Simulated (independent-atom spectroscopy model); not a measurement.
K₂ZrTe₃: ion backscattering

Material: K₂ZrTe₃, density 4.112 g/cm³ (from a DFT-relaxed cell). Simulated ion backscattering from a thin film (Rutherford cross sections with L'Ecuyer screening, mean atomic weights, no energy loss or resonances); ideal resolution, and atoms about as light as the ion give no peak.

Conditions: 2 MeV ⁷Li ions, scattering angle 120°.

```
energy (keV)  assignment  relative intensity  kinematic factor  cross section (b/sr)
        1160           K                 8.7            0.5799                  1.80
        1587          Zr                19.7            0.7935                  8.15
        1696          Te               100.0            0.8478                  13.8
```
